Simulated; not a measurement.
PbI$_{2}$ (CdI2 type, P-3m1) at seven volumes, plane-wave PAW r²SCAN+D4, shape and atoms relaxed at each. One row is withheld.

| V (Å³/atom) | P (GPa) | gap on the k-mesh (eV) |
|---|---|---|
| 39.518 | 1.65 | 2.49 |
| 40.821 | 0.95 | 2.56 |
| 42.123 | ? | ? |
| 43.426 | 0.00 | 2.67 |
| 44.729 | -0.31 | 2.73 |
| 46.032 | -0.49 | 2.80 |
| 47.335 | -0.60 | 2.83 |

Task: Fit the shown pressures and predict the withheld one.

Result: P = (3/2)B₀(x^(7/2) − x^(5/2))[1 + (3/4)(B′ − 4)(x − 1)] with x = (V₀/V)^(2/3). Least squares on the six rows gives V₀ = 43.402 Å³/atom, B₀ = 11.3 GPa, B′ = 10.17. At V = 42.123, x = 1.0201 and P = 0.39 GPa. The run itself gave 0.41 GPa.

Task: Do the same for the gap.

Result: A parabola in y = ln(V/V₀) gives E_g = 2.68 + (1.9)y + (-1)y² eV; at y = -0.0299 that is 2.62 eV. The run gave 2.62 eV.

The r²SCAN+D4 relaxation kept the symmetry of its start; of distortions, only those at the zone centre were tested. Spin–orbit coupling is left out wherever it is not named.

Potentials: the later of the program's two PAW sets.
